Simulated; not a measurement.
According to plane-wave PAW LDA, ZnCl₂ in the tetragonal phase (P4_2/nmc; Zn on 2a, Cl on 4d) relaxes to a = 3.591 Å, c = 10.279 Å. Zn has 4 nearest neighbours from 2.24 Å (tetrahedral); Cl has 2 nearest neighbours from 2.24 Å (bent). Its formation energy from the elements is -1.11 eV/atom, with no fitted shifts.

It is gapped at this level: 3.65 eV (direct). The valence maximum lies at Γ and the conduction minimum at Γ. The screened hybrid HSE06 puts the gap at 5.54 eV. The electron mass is 0.33, 0.33, 0.36 mₑ (principal values).

The bulk modulus is 20.2 GPa. The relaxed-ion elastic constants in GPa are C11 = 67.3, C12 = 4.4, C13 = 15.4, C33 = 22.1, C44 = 10.7, C66 = 4.8. The elastic constants imply a Debye temperature near 213 K. Perturbation theory gives ε∞ = 3.51 (xx = yy), 3.27 (zz). Born charges are Zn +1.92, Cl -0.96 e. Bader charges are Zn +1.04, Cl -0.52 e.

The first step of the workflow began from a Materials Project structure, measured or hypothetical; the Crystallography Open Database files this formula in space group No. 137, but the cells were not matched. Whether it is the stable phase at ambient conditions was not checked. The LDA relaxation kept the symmetry of its start; whether a distortion lowers the energy is not shown. A crystal of weakly bound layers computed without a dispersion correction: the cell and the soft elastic constants depend strongly on that. The references are the lowest solids computed at this level, not always the standard phases (solids in place of the gases).

Potentials: the later of the program's two PAW sets.
